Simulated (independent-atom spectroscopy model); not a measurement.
Simulated ion backscattering from a thin film (Rutherford cross sections with L'Ecuyer screening, mean atomic weights, no energy loss or resonances); ideal resolution, and atoms about as light as the ion give no peak. Conditions: 2 MeV ⁷Li ions, scattering angle 160°.

Question: Every element of the compound shows at least one peak. Which elements are present, and in what ratio?

| energy (keV) | relative intensity |
| --- | --- |
| 148 | 4.1 |
| 235 | 9.6 |
| 712 | 100.0 |

In this model the signal per atom, relative to the largest, is 0.110 for the peak at 148, 0.192 for the peak at 235, 1.00 for the peak at 712.

Answer: Al₈C₃N₄. Assignments: 148 C, 235 N, 712 Al. Intensity over signal per atom gives C 4.1/0.110 ≈ 38, N 9.6/0.192 ≈ 50, Al 100.0/1.00 ≈ 100, in the ratio 3 : 4 : 8.
